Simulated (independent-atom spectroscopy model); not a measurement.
Simulated without chemical shifts from Dirac-Slater cross sections, dipole angular factors and TPP-2M paths; analyser transmission is flat. The TPP-2M gap parameter is set to 0, which shortens the paths if the solid is an insulator. Listed are full shells bound by more than 14 eV, with kinetic energy above 150 eV and area above 1 % of the strongest (a doublet is listed only if both partners pass the cuts on binding and kinetic energy, and then whole if its stronger partner passes 1 %); Auger lines and the 2s levels of N, O and F are left out, and shallow levels are bands in real solids. Conditions: photon energy 1253.6 eV, 54.7° between source and analyser; density 9.825 g/cm³.

Question: Which composition gives this spectrum?

```
binding energy (eV)  relative intensity
               23.8                11.4
               26.3                 5.3
               26.9                 7.9
               49.9                 1.8
               92.6                 8.6
              119.0                 3.1
              153.6                71.9
              157.0               100.0
              159.3                 3.2
              162.3                77.9
              293.2                21.9
              333.5                 9.4
              414.2                 7.6
              440.1                62.4
              464.0                40.7
              678.8                23.1
              805.2                 5.6
              939.0                 4.6
```

In this model the signal per atom, relative to the largest, is 1.00 for the peak at 157.0, 0.719 for the peak at 153.6.

A. Dy₃Bi
B. Dy₂Bi
C. DyBi₂
D. DyBi

Answer: D. Assignments: 23.8 Bi 5d5/2, 26.3 Dy 5p, 26.9 Bi 5d3/2, 49.9 Dy 5s, 92.6 Bi 5p3/2, 119.0 Bi 5p1/2, 153.6 Dy 4d, 157.0 Bi 4f7/2, 159.3 Bi 5s, 162.3 Bi 4f5/2, 293.2 Dy 4p3/2, 333.5 Dy 4p1/2, 414.2 Dy 4s, 440.1 Bi 4d5/2, 464.0 Bi 4d3/2, 678.8 Bi 4p3/2, 805.2 Bi 4p1/2, 939.0 Bi 4s. Intensity over signal per atom gives Bi 100.0/1.00 ≈ 100, Dy 71.9/0.719 ≈ 100, in the ratio 1 : 1.
